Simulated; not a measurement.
MoS₂ in space group P6_3/mmc (No. 194; Mo on 2b, S on 4f) under volume change, DFT-PBE+D3(BJ) with PAW potentials, shape and atoms relaxed at each volume.

| V (Å³/atom) | E − E(relaxed) (meV/atom) | P (GPa) | gap on the k-mesh (eV) |
|---|---|---|---|
| 15.863 | 25.0 | 5.99 | 0.37 |
| 16.386 | 9.8 | 3.40 | 0.53 |
| 16.909 | 2.1 | 1.42 | 0.69 |
| 17.432 | 0.0 | -0.01 | 0.84 |
| 17.955 | 1.8 | -1.03 | 0.98 |
| 18.478 | 6.3 | -1.67 | 1.11 |
| 19.001 | 12.4 | -2.01 | 1.24 |

Question: What does a third-order Birch–Murnaghan fit give for V₀, B₀ and B′?

Answer: V₀ = 17.43 Å³/atom, B₀ = 39.6 GPa, B′ = 10.9.

Question: How does the gap respond to pressure near equilibrium?

Answer: dE_g/d ln V ≈ 4.8 eV, so dE_g/dP = −(dE_g/d ln V)/B₀ ≈ -120 meV/GPa (for the gap sampled on this mesh).

The first step of the workflow began from a Materials Project structure, measured or hypothetical. Its sites differ from those of the usual phase in this space group: another stacking or structure type. Symmetry was held in the PBE+D3(BJ) relaxation; whether a distortion lowers the energy is not shown. The run is not spin-polarised. Scalar-relativistic: spin–orbit coupling is off unless named, which matters more the heavier the elements.

Potentials: the later of the program's two PAW sets.
